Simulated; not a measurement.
Cr2CO2:
```xyz
5
Lattice="2.6879 0.0000 0.0000 -1.3440 2.3278 0.0000 0.0000 0.0000 36.0000" Properties=species:S:1:pos:R:3 pbc="T T F"
O      0.0000     0.0000    15.5925
Cr     1.3440     0.7759    16.7158
C      0.0000     0.0000    18.0000
Cr     0.0000     1.5519    19.2842
O      0.0000     0.0000    20.4075
```
Free-standing layer in the xy plane with vacuum along z and no interaction between images.

Relaxed with PBE.

Question: All from PBE in a plane-wave PAW code, unless another level is named. Give the highest zone-centre frequency.

Answer: 735 cm⁻¹.

Question: And the dynamical stability at Γ?

Answer: no clearly imaginary mode.

Space group P-3m1 (M2XT2 MXene (hcp sites)-type). The layer was typed in or built on a layer type; whether it exists free-standing was not checked. The cell was relaxed with PBE under the symmetry of its start. The workflow began spin-polarised and lost its moments. No Hubbard U is applied. The compound may be a true metal, but semilocal functionals without U, or a wrong spin order, can also close a gap. As this level gives no gap, phonon frequencies hold no LO–TO term and depend on the k-mesh and smearing (Fermi–Dirac, 0.1 eV here).

Potentials: the later of the program's two PAW sets.
